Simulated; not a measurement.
Input:

WN:
```xyz
2
Lattice="2.8648 0.0000 0.0000 -1.4324 2.4810 0.0000 0.0000 0.0000 2.9078" Properties=species:S:1:pos:R:3 pbc="T T T"
N      0.0000     0.0000     0.0000
W      0.0000     1.6540     1.4539
```

This is the PBE-relaxed structure.

Task: All from the unnamed program at the PBE level (PAW), unless another level is named. Give the electronic character.

Result: metallic (no gap).

Task: Next, the density of states at the Fermi level?

Result: 0.53 states/eV per atom (mean over ±0.08 eV).

Task: Give the formation energy from the elements (no fitted shifts).

Result: -0.065 eV/atom.

Space group P-6m2. The workflow started from an entry of the Crystallography Open Database (COD), which files this formula under 2 space groups. Its standing as an ambient phase is unchecked. The PBE relaxation kept the symmetry of its start; its stability against distortions is not shown here. No spin polarisation was allowed. With an odd number of electrons in the cell and no spin polarisation, the count alone makes it a metal. The references are the lowest solids computed at this level, not always the standard phases (solids in place of the gases). Scalar-relativistic: spin–orbit coupling is off unless named, which matters more the heavier the elements.

Potentials: the later of the program's two PAW sets.
